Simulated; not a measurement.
The cell whose phonons are given is a generated cell of TiB2: the first start was made by placing the elements on the sites of a structure type, and the end was not matched to a known phase here, so it may be hypothetical. Known forms of TiB2 include space group No. 191.

Phonons of a relaxed structure of TiB2 by density-functional perturbation theory (low response-accuracy setting, no LO–TO term) at Γ and zone-boundary points with q components 0 or ½ of the primitive reciprocal vectors. Computed with PBEsol (plane waves to 420 eV, PAW, scalar-relativistic). Γ-centred k-mesh 14×14×12, Fermi–Dirac smearing 0.05 eV. The values are rounded to 5 cm⁻¹; in metals and narrow-gap cells they move by 10 % and more with mesh and smearing.

```xyz
6
Lattice="3.0582 -2.2153 0.0000 3.0582 2.2153 0.0000 -2.0580 0.0000 4.0497" Properties=species:S:1:pos:R:3 pbc="T T T"
B      1.8287     1.5458     0.6220
B      3.2587     1.5458     1.4029
B      2.2297    -1.5458     3.4278
B      0.7997    -1.5458     2.6468
Ti     2.5437    -0.7250     1.0124
Ti     1.5147     0.7250     3.0373
```

Space group C2/c (No. 15).

### Question
Are there soft modes? Where, and how strong?

### Answer
It is dynamically unstable: imaginary modes at Y2 (½, ½, 0) (135i cm⁻¹).

### Question
Give the phonon wavenumbers.

### Answer
```json
[
 {"q": "Γ", "wavenumbers (cm⁻¹; i marks imaginary)": "0 (×3), 230, 260, 265, 320, 340, 350, 420, 440, 490, 500 (×2), 590, 985, 1000, 1205"},
 {"q": "V (½, 0, 0)", "wavenumbers (cm⁻¹; i marks imaginary)": "120, 195, 220, 235, 275, 290, 305, 310, 390 (×2), 440, 455, 470, 480, 740, 750, 1135, 1160"},
 {"q": "Y2 (½, ½, 0)", "wavenumbers (cm⁻¹; i marks imaginary)": "135i, 120i, 205, 220, 245, 265, 305, 310, 325, 405, 470 (×2), 495, 515, 605, 960, 995, 1200"},
 {"q": "A (0, 0, ½)", "wavenumbers (cm⁻¹; i marks imaginary)": "95 (×2), 205 (×2), 275 (×2), 330 (×2), 385 (×2), 480 (×2), 495 (×2), 735 (×2), 1145 (×2)"}
]
```

### Question
The atoms are displaced along the most unstable mode at Y2 (½, ½, 0) (largest move 0.15 Å) and cell and atoms are relaxed. What results?

### Answer
The pattern moves B by 1.00, Ti by 1.00 (largest amplitude of each element, relative to the largest of all) and lowers the symmetry to P2₁/c (No. 14) in a cell of 12 atoms. On relaxation it does not go back: it reaches P2₁/c (No. 14), 0.31 eV/atom below the parent; volume -7.7 %.

Space group P2₁/c (No. 14); a = 4.350 Å, b = 4.383 Å, c = 5.735 Å, α = γ = 90.00°, β = 112.10°

| atom | site | symmetry | x | y | z |
|---|---|---|---|---|---|
| B | 4e | 1 | 0.6323 | 0.1205 | 0.2182 |
| B | 4e | 1 | 0.2417 | 0.8700 | 0.0319 |
| Ti | 4e | 1 | 0.1976 | 0.1300 | 0.3775 |

No spin polarisation in the result.
